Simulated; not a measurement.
Data:

NaCl:
```
NaCl
1.0
    0.00000     2.73212     2.73212
    2.73212     0.00000     2.73212
    2.73212     2.73212     0.00000
Na Cl
1 1
Direct
  0.00000   0.00000   0.00000
  0.50000   0.50000   0.50000
```

This is the LDA-relaxed structure.

Problem. All from the unnamed program at the LDA level (PAW), unless another level is named. Predict the Born charges (a third of the trace).

Solution. Na +1.07, Cl -1.07 e.

Problem. Give the electronic dielectric constant ε∞ (DFPT).

Solution. 2.67.

Problem. What about the static dielectric constant ε0 (ions relaxed, cell fixed)?

Solution. 5.47.

Space group Fm-3m (rock salt). The LDA relaxation kept the symmetry of its start; phonons on a q-mesh show no instability.

Potentials: the later of the program's two PAW sets.
